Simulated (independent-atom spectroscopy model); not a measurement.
# Ion backscattering of ErTeAs

Material: ErTeAs, density 8.435 g/cm³ (from a cell in the Crystallography Open Database). Calculated for a thin film: kinematic factor at the mean atomic weight, Rutherford cross section in the laboratory frame with L'Ecuyer screening, area = atoms × cross section. Energy loss, isotope splitting and nuclear resonances are left out, resolution is ideal, and atoms about as light as the ion give no peak.

Input settings:

```yaml
task: "rbs"
elements: ["Er", "Te", "As"]
counts: [1, 1, 1]
density: 8.435   # g/cm^3
ion: "H"
ion_energy: 0.1   # MeV
scattering_angle: 160   # deg
```

Conditions: 0.1 MeV ¹H ions, scattering angle 160°.

| energy (keV) | assignment | relative intensity | kinematic factor | cross section (b/sr) |
| --- | --- | --- | --- | --- |
| 94.9 | As | 25.8 | 0.9492 | 142 |
| 97.0 | Te | 61.2 | 0.9698 | 337 |
| 97.7 | Er | 100.0 | 0.9769 | 550 |

Problem. How do the shares of the listed intensity compare with the atomic fractions?

Solution. Er: 53.4 % of the intensity, 33.3 % of the atoms; Te: 32.7 % of the intensity, 33.3 % of the atoms; As: 13.8 % of the intensity, 33.3 % of the atoms. The Rutherford cross section grows roughly as Z².
